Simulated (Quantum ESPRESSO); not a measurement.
Band energies of AlP

```
CELL_PARAMETERS angstrom
      3.86348     0.00000     0.00000
     -1.93174     3.34587     0.00000
      0.00000     0.00000     6.34144
ATOMIC_POSITIONS crystal
  Al 0.33333 0.66667 0.00007
  Al 0.66667 0.33333 0.50007
  P  0.33333 0.66667 0.37493
  P  0.66667 0.33333 0.87493
```

PBE (Quantum ESPRESSO, PseudoDojo norm-conserving, 44 Ry, no spin-orbit coupling); path ΓMKΓALHA,LM,KH; energies in eV from the valence-band maximum.

```csv
k (1/Å),point,band 4,band 5,band 6,band 7,band 8,band 9,band 10,band 11
0.00,Γ,-0.93,-0.93,-0.11,0.00,0.00,2.40,3.25,4.24
0.59,,-3.82,-3.19,-1.89,-1.10,-0.61,2.36,3.86,4.27
0.94,M,-4.49,-3.51,-2.18,-2.03,-0.85,1.94,3.38,4.00
1.16,,-4.45,-3.47,-2.77,-2.09,-1.49,2.98,3.05,4.71
1.48,K,-4.63,-4.09,-2.60,-2.60,-2.43,2.24,6.10,6.10
1.70,,-4.31,-3.55,-3.23,-2.08,-1.94,2.58,5.11,5.54
2.24,,-2.42,-1.73,-1.22,-0.38,-0.35,3.48,3.90,4.10
2.57,Γ,-0.93,-0.93,-0.11,0.00,0.00,2.40,3.25,4.24
2.81,,-1.34,-0.81,-0.81,-0.16,-0.16,2.62,3.90,4.35
3.06,A,-3.28,-0.51,-0.51,-0.51,-0.51,3.22,3.22,4.75
3.37,,-3.40,-1.60,-1.60,-0.87,-0.87,3.53,3.53,4.93
3.90,,-5.35,-1.69,-1.69,-1.60,-1.60,2.35,2.35,3.38
4.00,L,-5.46,-1.65,-1.65,-1.63,-1.63,2.31,2.31,3.28
4.43,,-5.26,-3.32,-3.32,-1.26,-1.26,3.07,3.07,4.80
4.54,H,-5.25,-3.44,-3.44,-1.23,-1.23,3.10,3.10,4.73
4.90,,-4.78,-2.55,-2.55,-1.55,-1.55,3.34,3.34,5.04
5.35,,-3.35,-1.40,-1.40,-0.84,-0.84,3.90,3.90,4.39
5.63,A,-3.28,-0.51,-0.51,-0.51,-0.51,3.22,3.22,4.75
5.63,L,-5.46,-1.65,-1.65,-1.63,-1.63,2.31,2.31,3.28
5.72,,-5.29,-2.09,-1.82,-1.42,-1.40,2.10,2.40,3.51
6.12,M,-4.49,-3.51,-2.18,-2.03,-0.85,1.94,3.38,4.00
6.12,K,-4.63,-4.09,-2.60,-2.60,-2.43,2.24,6.10,6.10
6.62,H,-5.25,-3.44,-3.44,-1.23,-1.23,3.10,3.10,4.73
```

The PBE gap is indirect, 1.94 eV, from Γ to M; the smallest direct gap is 2.40 eV.

Geometry of the Materials Project entry, not relaxed at this level.

This is not the ordinary phase of the substance; no match was found in the copy of COD used, and its stability was not checked.
